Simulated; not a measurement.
ZrW2 (cubic Laves (MgCu2 type), Fd-3m), the unnamed program at the r²SCAN level (PAW), all energies at zero smearing, with the estimated change up to a 700 eV cutoff added, with one set of potentials and settings (totals compare only within such a set). Cell of 6 atoms (2 Zr, 4 W): -49980.101 eV.

```csv
element,reference phase,E (eV/atom)
Zr,"P6_3/mmc, 2 atoms in the cell",-4195.0260
W,"Im-3m, 1 atoms in the cell",-10397.2967
```

Formation energy per atom, worked out: (-49980.101 − 2×(-4195.0260) − 4×(-10397.2967))/6 = -0.144 eV/atom (-14 kJ per mol of atoms), at 0 K, without zero-point energy or fitted corrections.

The first step of the workflow began from a Materials Project structure, measured or hypothetical; the Crystallography Open Database files this formula in space group No. 227, but the cells were not matched. Whether it is the stable phase at ambient conditions was not checked. The r²SCAN relaxation kept the symmetry of its start; whether a distortion lowers the energy is not shown. No spin polarisation was allowed. The references are the lowest solids computed at this level, not always the standard phases. Scalar-relativistic: spin–orbit coupling is off unless named, which matters more the heavier the elements.

Potentials: the later of the program's two PAW sets.
